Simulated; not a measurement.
# Ag started on an O site next to O started in the widest void in cubic perovskite BaZrO3, 41 atoms, charge +1

Level of theory: DFT, PBEsol, PAW, plane waves.

Command:

```sh
dft run in.yaml --threads 2 --pin off --max-ram 20900MiB --runs-dir r --events-out ev --progress --plain --backend cuda --devices 0, --max-vram 18GiB
```

The input less its lattice and atoms:

```yaml
crystal:
  symmetry: { detect: false }
kpoints:
  mp_grid: { grid: [1, 1, 1], shift: [0.25, 0.25, 0.25] }
hamiltonian:
  xc: pbesol
total_charge: 1
scf:
  occupations: { method: fermi_dirac, width: 0.01 }
relax:
  f_tol: 0.03
  max_steps: 80
  escape_saddle: false
  adjacent_minimum: "off"
output:
  forces: true
  eigenvalues: true
  populations: true
  charged_corrections: { epsilon: 40 }
  write_density: true
  write_potential: true
  elf: true
  volumetric_format: npy
```

Start:

```
Ba Zr O Ag
1.0
     8.36196    0.00000    0.00000
     0.00000    8.36196    0.00000
     0.00000    0.00000    8.36196
Ba Zr O Ag
8 8 24 1
Direct
  0.99842 0.00241 0.99622
  0.99832 0.99971 0.50077
  0.00518 0.50001 0.99536
  0.00356 0.49799 0.50160
  0.50086 0.00126 0.00361
  0.49533 0.00681 0.50029
  0.50187 0.50033 0.00147
  0.49790 0.49873 0.50117
  0.24669 0.25258 0.24829
  0.25158 0.24954 0.74390
  0.25118 0.75223 0.25017
  0.25188 0.75013 0.75097
  0.74655 0.24995 0.25067
  0.74548 0.24939 0.74801
  0.74597 0.74839 0.25160
  0.74796 0.75299 0.74977
  0.25032 0.24307 0.99841
  0.25487 0.75555 0.99799
  0.24953 0.75125 0.49908
  0.75273 0.24941 0.00240
  0.75372 0.24965 0.50056
  0.75184 0.74610 0.99792
  0.74950 0.74661 0.50080
  0.00191 0.24836 0.24683
  0.00339 0.24996 0.75241
  0.99913 0.74913 0.25092
  0.00219 0.75068 0.74958
  0.50082 0.24950 0.25233
  0.49945 0.25339 0.75037
  0.49964 0.75124 0.25048
  0.50032 0.75102 0.74910
  0.25210 0.99809 0.24874
  0.25012 0.00053 0.75061
  0.25065 0.49640 0.24583
  0.24704 0.49645 0.74913
  0.75215 0.00226 0.25345
  0.75274 0.00404 0.74949
  0.75133 0.50194 0.25067
  0.74821 0.49906 0.74442
  0.99886 0.25051 0.50020
  0.24910 0.24673 0.49848
```

Steps:

```
 step  energy less the first (eV)  largest force component (eV/Å)
start                       0.000                          15.730
    1                      -5.597                           4.541
    2                      -8.600                           1.928
    3                     -10.061                           2.511
    4                     -11.486                           2.921
    5                     -12.463                           2.003
    6                     -13.216                           1.412
    7                     -13.804                           1.324
    8                     -14.176                           1.110
    9                     -14.368                           0.624
   10                     -14.502                           0.266
   11                     -14.556                           0.101
   12                     -14.568                           0.039
   13                     -14.573                           0.018
   14                     -14.574                           0.045
   15                     -14.576                           0.024
```

A structure on the way, about -14.18 eV from the start:

```
Ba Zr O Ag
1.0
     8.36196    0.00000    0.00000
     0.00000    8.36196    0.00000
     0.00000    0.00000    8.36196
Ba Zr O Ag
8 8 24 1
Cartesian
  8.2599 8.3344 8.3589
  8.2873 8.2868 4.1836
  8.2448 4.2070 8.3577
  8.3062 4.2640 4.1750
  4.1047 0.0173 0.0017
  4.3073 7.9981 4.1771
  4.1032 4.1611 8.3601
  4.3249 4.6011 4.1870
  1.8544 2.0868 1.9812
  1.8601 2.0840 6.3692
  2.0493 6.2741 2.0736
  2.0465 6.2716 6.2887
  6.1597 2.0883 2.0835
  6.1621 2.0918 6.2676
  6.2792 6.2721 2.0362
  6.2774 6.2771 6.3252
  2.1954 2.0476 8.3564
  2.0643 6.2835 8.3594
  2.1239 6.2451 4.1782
  5.9202 2.1041 8.3592
  6.2923 2.0795 4.1761
  6.2722 6.2663 8.3604
  6.2581 6.2894 4.1784
  8.2055 2.0903 1.7020
  8.2092 2.0856 6.6526
  8.3352 6.2692 2.0982
  8.3319 6.2774 6.2607
  4.0490 2.0707 2.1658
  4.0535 2.0845 6.1884
  4.1678 6.2745 2.0790
  4.1645 6.2741 6.2786
  2.0177 0.0069 2.1094
  2.0212 0.0074 6.2398
  2.0206 4.1601 2.0661
  2.0066 4.1622 6.2829
  6.2242 8.3550 2.0766
  6.2189 8.3551 6.2786
  6.2161 4.1921 2.0944
  6.2265 4.1936 6.2600
  1.2573 2.0828 4.1752
  3.2948 2.1475 4.1702
```

End:

```xyz
41
Lattice="8.3620 0.0000 0.0000 0.0000 8.3620 0.0000 0.0000 0.0000 8.3620" Properties=species:S:1:pos:R:3 pbc="T T T"
Ba    8.2624    0.0431    8.3569
Ba    8.2711    0.0018    4.1722
Ba    8.2592    4.1391    8.3588
Ba    8.2544    4.1831    4.1839
Ba    4.0728    0.0184    8.3584
Ba    4.0336    7.8569    4.1470
Ba    4.0889    4.1661    8.3590
Ba    4.1222    4.6775    4.2047
Zr    1.9602    2.0850    2.0631
Zr    1.9615    2.0903    6.2927
Zr    1.9448    6.2636    2.0404
Zr    1.9459    6.2711    6.3135
Zr    6.2040    2.0920    2.0624
Zr    6.2048    2.0972    6.2937
Zr    6.2142    6.2739    2.0420
Zr    6.2138    6.2811    6.3132
O     1.9584    1.9704    8.3570
O     1.9715    6.3932    8.3593
O     1.9910    6.1862    4.1793
O     6.2071    2.2045    8.3611
O     6.3968    2.0133    4.1825
O     6.1889    6.1595    8.3571
O     6.1674    6.3481    4.1753
O     8.2613    2.0161    1.9756
O     8.2657    2.1503    6.3818
O     8.2623    6.3478    2.0946
O     8.2601    6.2163    6.2604
O     4.0769    2.1492    1.9330
O     4.0859    2.0536    6.4262
O     4.0812    6.2146    2.0766
O     4.0777    6.3144    6.2781
O     2.0682    8.3544    2.2043
O     1.9488    8.3590    6.1563
O     1.9207    4.1823    1.9793
O     2.0449    4.1850    6.3661
O     6.0990    8.3603    1.9974
O     6.2232    0.0011    6.3678
O     6.2284    4.1861    2.1908
O     6.1091    4.1900    6.1593
O     1.7739    2.1784    4.1739
Ag    4.0913    2.0840    4.1801
```

Self-consistency was reached.

Time: 43 s of wall time on one NVIDIA H100 with 2 processor threads, on a host shared with other runs; peak host memory 1.4 GiB.

Problem. How much energy did the relaxation gain, and which atom moved most?

Solution. 14.58 eV in 15 steps, from a start with small random displacements (neighbours that lie too close to an added atom are first pushed off) (the gain also holds any tilting of the ideal host); atom 41 (Ag) moved 2.01 Å, the median atom 0.14 Å (drift of the whole cell removed).

The one k point has no symmetry partners, which can distort the end along one axis.
